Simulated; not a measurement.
In the unnamed program at the PBE level (PAW), MgAl2C2 in the trigonal phase (P-3m1; Mg on 1a, Al on 2d, C on 2d) relaxes to a = 3.391 Å, c = 5.825 Å. Against the elements it lies at -0.059 eV/atom, with no fitted shifts.

The Kohn–Sham gap is 1.71 eV (indirect). Electrons at the band edge weigh 0.26, 0.36, 0.53 mₑ (principal values). The hole mass is 0.27, 1.0, 5.7 mₑ (principal values).

An equation-of-state fit gives a bulk modulus of 129 GPa.

The first step of the workflow began from a Materials Project structure, measured or hypothetical; the Crystallography Open Database copy checked does not list it. Its standing as an ambient phase is unchecked. The cell was relaxed with PBE under the symmetry of its start; whether a distortion lowers the energy is not shown. The references are the lowest solids computed at this level, not always the standard phases.

Potentials: the later of the program's two PAW sets.
